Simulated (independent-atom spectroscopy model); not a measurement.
# Zr₆Al₁₆Ir₇: electron backscattering and penetration

Material: Zr₆Al₁₆Ir₇, density 8.32 g/cm³ (from a DFT-relaxed cell). Monte Carlo simulation with 6000 electron tracks, free-atom Dirac elastic cross sections and the Joy-Luo stopping power; no straggling, secondaries or channelling.

Beam tilt 0° from the normal.

| beam (keV) | backscatter coefficient | mean exit energy / beam energy | depth holding 99 % of tracks (nm) | median deposition depth (nm) | radius holding 90 % of exits (nm) |
| --- | --- | --- | --- | --- | --- |
| 10 | 0.38 | 0.73 | 390 | 120 | 200 |
| 15 | 0.39 | 0.74 | 740 | 220 | 390 |
| 30 | 0.41 | 0.74 | 2200 | 650 | 1200 |

Run: 2.0 s of CPU time on 1 thread of Intel(R) Xeon(R) Processor @ 2.60GHz (shared host), peak memory 0.87 GiB.
